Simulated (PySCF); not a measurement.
A molecule has these computed properties:

mean static polarisability (r2SCAN/def2-TZVP, PySCF; gas phase, geometry PBE0-D3(BJ)/def2-SVP): 86.8 bohr³
highest occupied level (ωB97X/def2-TZVP, PySCF; gas phase, geometry B3LYP-D3(BJ)/def2-SVP): -11.05 eV
orbital gap (PBE/def2-TZVP, PySCF; gas phase, geometry B3LYP-D3(BJ)/def2-SVP): 4.14 eV
dipole moment (ωB97X/def2-TZVP, PySCF; gas phase, geometry B3LYP-D3(BJ)/def2-SVP): 0.00 D
highest occupied level (r2SCAN/def2-TZVP, PySCF; gas phase, geometry PBE0-D3(BJ)/def2-SVP): -7.76 eV
dipole moment (PBE/def2-TZVP, PySCF; gas phase, geometry B3LYP-D3(BJ)/def2-SVP): 0.00 D
dipole moment (r2SCAN/def2-TZVP, PySCF; gas phase, geometry PBE0-D3(BJ)/def2-SVP): 0.00 D
mean static polarisability (PBE/def2-TZVP, PySCF; gas phase, geometry B3LYP-D3(BJ)/def2-SVP): 90.9 bohr³
highest occupied level (PBE/def2-TZVP, PySCF; gas phase, geometry B3LYP-D3(BJ)/def2-SVP): -7.41 eV

Question: Identify it.
A. CH6GaNO (SMILES [CH3][Ga]([NH2])[OH])
B. CH5Br2NSi (SMILES C[Si](N)(Br)Br)
C. H6BiBrSi2 (SMILES [SiH3][Bi]([SiH3])[Br])
D. Br3Ga (SMILES [Br][Ga]([Br])[Br])

Answer: D, Br3Ga (SMILES [Br][Ga]([Br])[Br]). The others differ: CH5Br2NSi (SMILES C[Si](N)(Br)Br) has orbital gap 5.72 eV (PBE/def2-TZVP, PySCF; gas phase, geometry PBE0-D3(BJ)/def2-SVP) and highest occupied level -6.50 eV (PBE/def2-TZVP, PySCF; gas phase, geometry PBE0-D3(BJ)/def2-SVP); H6BiBrSi2 (SMILES [SiH3][Bi]([SiH3])[Br]) has orbital gap 3.07 eV (PBE/def2-TZVP, PySCF) and highest occupied level -6.15 eV (PBE/def2-TZVP, PySCF); CH6GaNO (SMILES [CH3][Ga]([NH2])[OH]) has highest occupied level -5.64 eV (PBE/def2-TZVP, PySCF) and orbital gap 4.92 eV (PBE/def2-TZVP, PySCF).
